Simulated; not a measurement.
The cell whose phonons are given is a generated cell of TiNi: the first start was made by placing the elements on the sites of a structure type, and the end was not matched to a known phase here, so it may be hypothetical. Known forms of TiNi include space group No. 221.

Phonons of a relaxed structure of TiNi by density-functional perturbation theory (low response-accuracy setting, no LO–TO term) at Γ and zone-boundary points with q components 0 or ½ of the primitive reciprocal vectors. All values below come from PBEsol (plane waves to 420 eV, PAW, scalar-relativistic). Γ-centred k-mesh 16×16×12, Fermi–Dirac smearing 0.05 eV. The values are rounded to 5 cm⁻¹; in metals and narrow-gap cells they move by 10 % and more with mesh and smearing.

```xyz
4
Lattice="1.4419 -4.6457 0.0000 1.4419 4.6457 0.0000 0.0000 0.0000 3.9670" Properties=species:S:1:pos:R:3 pbc="T T T"
Ti     1.4419    -3.3165     0.9917
Ti     1.4419     3.3165     2.9752
Ni     1.4419    -0.7892     0.9917
Ni     1.4419     0.7892     2.9752
```

Space group Cmcm (No. 63).

**Question.** Is this structure dynamically stable at those wavevectors?

**Answer.** No instability shows at these points (nothing beyond 15i cm⁻¹, the threshold used here). Other wavevectors were not sampled, so this does not prove stability.

**Question.** Give the phonon wavenumbers.

**Answer.** 
```tsv
q	wavenumbers (cm⁻¹; i marks imaginary)
Γ	0 (×3), 155, 195 (×2), 205, 210, 215, 220, 250, 255
S (½, 0, 0)	115, 160, 165 (×2), 175, 190, 205, 225, 230, 235, 300, 320
Y (½, ½, 0)	25, 115, 130, 140, 170, 185, 210, 215, 230, 250, 255 (×2)
Z (0, 0, ½)	140 (×2), 150 (×2), 195 (×2), 205 (×2), 215 (×2), 270 (×2)
```

The phonons were computed without spin polarisation. The relaxation had started spin-polarised, with moments on Ni, and went over to a non-magnetic state, as expected for TiNi.
